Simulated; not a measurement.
Q: Name crystals whose computed values (DFT-PBEsol with PAW potentials) fall in these windows: highest Γ mode, no LO–TO term (cm⁻¹) 570 to 730; ε∞ 4.1 to 5.1.

A: 

```json
[
 {"crystal": "MgIn2O4, Imma (Pearson symbol oI28)", "highest Γ mode, no LO–TO term (cm⁻¹)": "642", "ε∞": "4.52"},
 {"crystal": "ZnInGaO4, R3m (Pearson symbol hR7)", "highest Γ mode, no LO–TO term (cm⁻¹)": "626", "ε∞": "4.63"},
 {"crystal": "ZnGeO3, R-3 (Zn on 6c, Ge on 6c, O on 18f)", "highest Γ mode, no LO–TO term (cm⁻¹)": "676", "ε∞": "4.47"},
 {"crystal": "LaScO3, Pnma (La on 4c, O on 8d, Sc on 4b, O on 4c)", "highest Γ mode, no LO–TO term (cm⁻¹)": "660", "ε∞": "5.08"},
 {"crystal": "Al3GaN4, P-43m (Al on 3c, Ga on 1a, N on 4e)", "highest Γ mode, no LO–TO term (cm⁻¹)": "701", "ε∞": "4.93"}
]
```
Others may fit too.

Standing as an ambient phase not checked: MgIn2O4, Imma (Pearson symbol oI28); ZnGeO3, R-3 (Zn on 6c, Ge on 6c, O on 18f); Al3GaN4, P-43m (Al on 3c, Ga on 1a, N on 4e). Perhaps ordered models of mixed-site phases: ZnInGaO4, R3m (Pearson symbol hR7); MgIn2O4, Imma (Pearson symbol oI28); Al3GaN4, P-43m (Al on 3c, Ga on 1a, N on 4e). All cells were relaxed under the symmetry of their starts (and spin orders); stability against distortions was not tested throughout. Rows with no word on spin ran without spin polarisation. Spin–orbit coupling is left out wherever it is not named.

Potentials: the later of the program's two PAW sets.
